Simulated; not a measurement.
Input:

Input:
```yaml
crystal:
  lattice:
    - [3.903433704, 0.0, 0.0]
    - [-1.951716852, 3.3804727497, 0.0]
    - [0.0, 0.0, 4.8203896536]
  atoms:
    - { symbol: Fe, position: [0.3333333333, 0.6666666667, 0.679256807] }
    - { symbol: Fe, position: [0.6666666667, 0.3333333333, 0.320743193] }
    - { symbol: Fe, position: [0.0, 0.0, 0.5] }
    - { symbol: Fe, position: [0.0, 0.0, 0.0] }
    - { symbol: Si, position: [0.6666666667, 0.3333333333, 0.818409401] }
    - { symbol: Si, position: [0.3333333333, 0.6666666667, 0.181590599] }
kpoints:
  mp_grid: { grid: [12, 12, 9] }
  band_path:
    path:
      - [[0.0, 0.0, 0.0], [0.5, 0.0, 0.0], [0.3333333333, 0.3333333333, 0.0], [0.0, 0.0, 0.0], [0.0, 0.0, 0.5], [0.5, 0.0, 0.5], [0.3333333333, 0.3333333333, 0.5], [0.0, 0.0, 0.5]]  # Γ-M-K-Γ-A-L-H-A
      - [[0.5, 0.0, 0.5], [0.5, 0.0, 0.0]]  # L-M
      - [[0.3333333333, 0.3333333333, 0.5], [0.3333333333, 0.3333333333, 0.0]]  # H-K
    npoints: 12
hamiltonian:
  xc: r2scan
  pseudopotentials: { kind: paw }
magnetization: { spin_polarized: true }
scf:
  n_extra_bands: 16
  convergence: { dr2_threshold: 0.0000000001 }
  occupations: { method: gaussian, width: 0.05 }
checkpoint: { write: metal.run }
output:
  forces: true
  stress: true
  eigenvalues: true
  cutoff_correction: 700 eV
  dos:
    e_range: [-15.0, 12.0]
    de: 0.05
    nscf_kmesh: { grid: [18, 18, 13] }
    projected: { site_lists: { cell: [Fe, Si] } }
```

Output (shortened):

```
Pseudopotential: Fe, paw, valence charge 16
Pseudopotential: Si, paw, valence charge 4
Functional definition: r2SCAN
Crystal: 6 atoms, lattice volume = 63.607 Å³
Basis set: ecut = 500 eV, 1607 PW (Γ), exchange–correlation on 120×120×144 points (64 copies of the dense FFT grid, shifted against one another)
Bands: 52, of which v1, the nominal top of the filled ones, is band 36 counted from 1 (35 counted from 0)
Symmetry: 12 space group operations
Space group: P-3m1 (ITA 164), of the structure as read, at distance tolerance 4.0e-5 Å
k-points: 143 of 1296
SCF iter   1: F=—  HF=-19214.413141 eV  |F-HF|=—  |Δ(HF+E_count)|=         —  Δρ=7.16e-2 (↑4.76e-2 ↓7.16e-2)  dr2=4.69e0  dr2_τ=5.26e-2  dr2_m=2.47e-1  M=4.067 μB ∫|m|=5.710 μB  β_m=1.00  ethr=3.10e-3  ⟨swp⟩=5.9  Hψ=57103  notcnv=0  defer=179
Mixer restart at iter 1: flushing history
preconditioner: auto → Kerker (q_TF=auto, 2.785 Å⁻¹)
spin=Collinear: Kerker preconditioning applied to the charge; magnetization (m = ρ↑ − ρ↓) channel mixes plain (no charge-response kernel on spin).
SCF iter   2: F=—  HF=-19216.200773 eV  |F-HF|=—  |Δ(HF+E_count)|=    1.79e0  Δρ=2.84e-2 (↑2.15e-2 ↓2.84e-2)  dr2=8.44e-1  dr2_τ=1.90e-2  dr2_m=3.20e-2  M=4.019 μB ∫|m|=5.898 μB  β_m=1.00  ethr=3.10e-3  ⟨swp⟩=3.5  Hψ=28115  notcnv=0  defer=2394  κ⁻¹=1.0e0(r=1)…
SCF iter   3: F=—  HF=-19219.326993 eV  |F-HF|=—  |Δ(HF+E_count)|=    3.13e0  Δρ=1.72e-2 (↑1.65e-2 ↓1.72e-2)  dr2=5.78e-1  dr2_τ=1.92e-3  dr2_m=2.83e-3  M=4.002 μB ∫|m|=5.985 μB  β_m=1.00  ethr=1.17e-3  ⟨swp⟩=2.0  Hψ=17044  notcnv=0  defer=2394  κ⁻¹=2.4e-2(r=2)
SCF iter   4: F=—  HF=-19221.753371 eV  |F-HF|=—  |Δ(HF+E_count)|=    2.43e0  Δρ=1.16e-2 (↑1.15e-2 ↓1.16e-2)  dr2=3.61e-1  dr2_τ=4.84e-4  dr2_m=9.45e-4  M=4.000 μB ∫|m|=6.018 μB  β_m=1.00  ethr=8.03e-4  ⟨swp⟩=3.0  Hψ=21737  notcnv=0  defer=2404  κ⁻¹=7.8e-3(r=3)
SCF iter   5: F=—  HF=-19222.752793 eV  |F-HF|=—  |Δ(HF+E_count)|=   9.99e-1  Δρ=5.44e-3 (↑5.44e-3 ↓5.28e-3)  dr2=5.18e-2  dr2_τ=6.67e-4  dr2_m=4.83e-4  M=4.007 μB ∫|m|=6.072 μB  β_m=1.00  ethr=5.02e-4  ⟨swp⟩=3.0  Hψ=30070  notcnv=0  defer=2409  κ⁻¹=7.2e-4(r=4)
SCF iter   6: F=—  HF=-19222.784962 eV  |F-HF|=—  |Δ(HF+E_count)|=         —  Δρ=3.23e-3 (↑3.11e-3 ↓3.23e-3)  dr2=7.00e-3  dr2_τ=2.54e-4  dr2_m=5.27e-4  M=4.006 μB ∫|m|=6.104 μB  β_m=1.00  ethr=7.19e-5  ⟨swp⟩=3.0  Hψ=24968  notcnv=0  defer=2420
Mixer restart at iter 6: flushing history
SCF iter   7: F=—  HF=-19222.822090 eV  |F-HF|=—  |Δ(HF+E_count)|=   3.71e-2  Δρ=2.67e-3 (↑2.62e-3 ↓2.67e-3)  dr2=6.32e-3  dr2_τ=1.39e-4  dr2_m=7.28e-5  M=4.005 μB ∫|m|=6.111 μB  β_m=1.00  ethr=9.72e-6  ⟨swp⟩=2.0  Hψ=23978  notcnv=0  defer=2420  κ⁻¹=1.0e0(r=1)…
SCF iter   8: F=—  HF=-19222.842914 eV  |F-HF|=—  |Δ(HF+E_count)|=   2.08e-2  Δρ=2.25e-3 (↑2.25e-3 ↓2.25e-3)  dr2=5.54e-3  dr2_τ=1.02e-4  dr2_m=5.44e-5  M=4.004 μB ∫|m|=6.117 μB  β_m=1.00  ethr=8.78e-6  ⟨swp⟩=2.0  Hψ=19293  notcnv=0  defer=2420  κ⁻¹=5.8e-2(r=2)
SCF iter  25: F=-19222.873988 eV  HF=-19222.873988 eV  |F-HF|=1.46e-11  |Δ(HF+E_count)|=  1.82e-11  Δρ=1.23e-7 (↑7.17e-8 ↓1.23e-7)  dr2=7.07e-12  dr2_τ=1.50e-13  dr2_m=3.86e-12  M=4.004 μB ∫|m|=6.212 μB  ethr=1.00e-12  ⟨swp⟩=9.0  Hψ=69139  notcnv=0
SCF 1 converged in 25 iterations: F = -19222.873988 eV  dr2 = 7.07e-12
Stability not checked (another_mixer)
NSCF: frozen V_eff on 111 k-points
NSCF: frozen V_eff on 421 k-points
SCF converged after 25 iterations
Magnetization: 4.0042 μB (38.0021 up, 33.9979 down)
Absolute magnetization: 6.2131 μB (∫|ρ↑−ρ↓|, with the PAW one-centre terms)
Spin contamination: 0.5960 ħ² per cell (⟨S²⟩ above its minimum at these occupations)
Per-site moments (μB) at R_I (Å): [(1.1107726096770465, 0.9699333452202529), (1.110772609677047, 0.9699333452202529), (2.769541457167794, 0.9942053660550001), (-0.7448361587849497, 0.9942053660550001), (-0.031020710123078367, 0.9699333452202529), …
Free energy (F): -19222.873988 eV
Harris-Foulkes:  -19222.873988 eV  (|F-HF|=1.46e-11)
Internal energy: -19222.871250 eV  (E = F + TS)
E sigma→0 (E₀):  -19222.872619 eV
Entropy (-TS):   -0.002739 eV (-0.456 meV/atom)
Estimated correction to a cutoff of 700 eV: -0.007766 eV
Fermi energy:    18.552703 eV
--- Per-component energies (eV) ---
  E_band       = -853.509326
  E_kinetic    = 1513.762061
  E_local      = -9647.244176  (includes V_loc(G=0)·N_el)
  E_nonlocal   = 922.527992
  E_hartree    = 4187.224382
  E_xc         = -566.678993
  E_vxc        = -789.375491  (∫ρ·V_xc dr)
  E_paw        = -6548.478669  (= ΣΔE_a)
  E_vpaw       = -1281.667955  (= ΣTr[D̂ρ^β])
  E_aug_tail   = 0.001058  (compensation charges beyond the density's cutoff)
  E_vtau       = 54.038227  (kinetic-family band-sum trace: ∫τ·v_τ [+ j·A + Jᵃ·Aᵃ] dr)
  E_ewald      = -9082.674140
  E_core_change = -1.310766  (= ΣΔE_core)
  E_smearing   = -0.002739  (= −TS)
  E_closure    =  0.000000  (closes the sum)
  Σ components = -19222.873988   (vs F -19222.873988, Δ=0.00e0)
  [band-id]    e_kinetic+e_local+e_nonlocal+2·e_hartree+e_vxc+e_vpaw+e_augmentation_tail+e_vtau = -853.509520   (vs E_band -853.509326, Δ=-1.94e-4)
--- Forces (eV/Å), atoms counted from 1 ---
  atom   1  Fe     0.00000000     0.00000000    -0.00012245
  atom   2  Fe     0.00000000     0.00000000     0.00012245
  atom   3  Fe     0.00000000     0.00000000     0.00000000
  atom   4  Fe     0.00000000     0.00000000     0.00000000
  atom   5  Si     0.00000000     0.00000000     0.00028374
  atom   6  Si     0.00000000     0.00000000    -0.00028374
  max |Σ_I F_I| component: 2.78e-17 eV/Å
--- Stress (GPa, compression-positive) ---
       -0.001809       0.000000       0.000000
        0.000000      -0.001809       0.000000
        0.000000       0.000000      -0.003449
  P = ⅓ Tr σ = -0.0024 GPa (-0.024 kbar)
--- Band table (eV; the first three rows and the last of 286) ---
  k-point 0 ↑: bands = ["-74.4548", "-72.2683", "-72.2608", "-70.9560", "-39.1779", "-39.1472", "-39.1472", "-37.0315", "-37.0315", "-37.0108", "-36.9956", "-36.9956", "-36.9771", "-35.8267", "-35.6682", "-35.6682", "5.1990", "10.4941", "11.7971", "12.6692", …
  k-point 1 ↑: bands = ["-74.4548", "-72.2683", "-72.2608", "-70.9560", "-39.1769", "-39.1472", "-39.1472", "-37.0315", "-37.0315", "-37.0107", "-36.9956", "-36.9956", "-36.9773", "-35.8280", "-35.6682", "-35.6682", "5.2759", "10.0566", "12.1304", "12.6876", …
  k-point 2 ↑: bands = ["-74.4547", "-72.2682", "-72.2609", "-70.9560", "-39.1745", "-39.1471", "-39.1471", "-37.0316", "-37.0316", "-37.0103", "-36.9955", "-36.9955", "-36.9778", "-35.8313", "-35.6682", "-35.6682", "5.4987", "9.2706", "12.6393", "12.7418", …
  k-point 142 ↓: bands = ["-72.0562", "-70.5124", "-70.5124", "-70.1900", "-36.8569", "-36.7749", "-36.7749", "-35.4073", "-35.4073", "-35.2838", "-35.2838", "-35.2765", "-35.2732", "-34.9537", "-34.8569", "-34.8569", "9.0954", "9.0954", "11.7488", "11.7488", …
```

Cost: about 11 core-minutes (a rough figure) on shared cores.

The first step of the workflow began from a Materials Project structure, measured or hypothetical; the Crystallography Open Database copy checked does not list it. Its standing as an ambient phase is unchecked. Symmetry was held in the r²SCAN relaxation; its stability against distortions is not shown here. The run started spin-polarised, from site moments left out of the input above, and ended ferrimagnetic, the only order run, not a proven ground state. Other orbital occupations within this spin state were not tried. For itinerant 3d metals, meta-GGAs of the SCAN family and hybrids are commonly reported to give too large moments.

Potentials: the later of the program's two PAW sets.

The program is a plane-wave DFT code.
